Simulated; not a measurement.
**LiWO3 under compression: one row to predict**

It was reached by relaxing an invented guess, and it needn't be the stable form of this composition.

Method: DFT PBE, scalar-relativistic, plane waves, PAW. Cutoff 420 eV, Γ-centred 6×6×6 mesh (10-atom cell), Gaussian smearing of 0.10 eV, no spin polarisation.

Space group R3c:H (No. 161). a = 5.190 Å, b = 5.190 Å, c = 13.723 Å, α = 90.00°, β = 90.00°, γ = 120.00°
| atom | site | symmetry | x | y | z |
| --- | --- | --- | --- | --- | --- |
| Li | 6a | 3. | 0.6667 | 0.3333 | 0.0457 |
| W | 6a | 3. | 0.3333 | 0.6667 | 0.1614 |
| O | 18b | 1 | 0.0609 | 0.7312 | 0.0808 |

The cell was set to several volumes, with shape and atoms relaxed at each where symmetry leaves them free. Pressure is positive in compression, and energies count from the lowest row. No row has a gap on its mesh.

| row | V (Å³/atom) | P (GPa) | ΔE (meV/atom) |
| --- | --- | --- | --- |
| 1 | 9.389 | 21.71 | 78.3 |
| 2 | 9.709 | 15.04 | 41.7 |
| 3 | 10.029 | ? | ? |
| 4 | 10.349 | 4.25 | 4.1 |
| 5 | 10.669 | 0.01 | 0.0 |
| 6 | 10.989 | -3.29 | 3.4 |
| 7 | 11.309 | -5.50 | 12.2 |
| 8 | 11.736 | -6.73 | 28.7 |

Question: Find B = −V·ΔP/ΔV from rows 4 and 6 and from rows 1 and 2, and from the two its slope B′ and its value B0 at zero pressure.

Answer: Rows 4 and 6 give −(10.349 + 10.989)/2 × (-3.29 − (4.25))/(10.989 − 10.349) = 125.7 GPa at a mean pressure of 0.48 GPa. Rows 1 and 2 give −(9.389 + 9.709)/2 × (15.04 − (21.71))/(9.709 − 9.389) = 199.0 GPa at a mean pressure of 18.38 GPa. So B′ = (199.0 − 125.7)/(18.38 − (0.48)) = 4.09 and B0 = 125.7 − 4.09 × (0.48) = 123.7 GPa. A third-order Birch–Murnaghan fit to all the energies gives B0 = 113.8 GPa and B′ = 6.8.

Question: Estimate the pressure and energy of row 3.

Answer: From row 5, V0 = 10.669 × (1 + (0.01)/123.7) = 10.670 Å³/atom. Murnaghan's form P = (B0/B′)·[(V0/V)^B′ − 1] gives (123.7/4.09) × [(10.670/10.029)^4.09 − 1] = 8.72 GPa; the computed pressure is 9.26 GPa, so the estimate is off by -0.54 GPa. The work of compression from row 4, with the mean of the two pressures, gives ΔE = 4.1 + (8.72 + 4.25)/2 × (10.349 − 10.029)/160.2 × 1000 = 17.1 meV/atom (1 eV/Å³ = 160.2 GPa); the computed value is 17.5 meV/atom.

These runs have no spin–orbit coupling, which can matter for W. All volumes keep the k mesh of the relaxed cell. A later test with randomly moved atoms came back to the same energy, though modes that don't fit the test's cell weren't probed.

Wall-clock times with 10 atoms in the input, where recorded: PBE cell relaxation (2 runs), 19 to 47 s each; PBE fixed-volume relaxation (7 runs), 34 to 57 s each. They ran on one thread of Intel Xeon 6975P-C (Granite Rapids). Launch command: `dft run input.yaml --threads 1 --pin off --max-ram 2560MiB --backend cpu --events-out ev --progress --plain --runs-dir out`. This isn't a like-for-like benchmark. The hosts were shared, so the times are rough. The program was a development build.
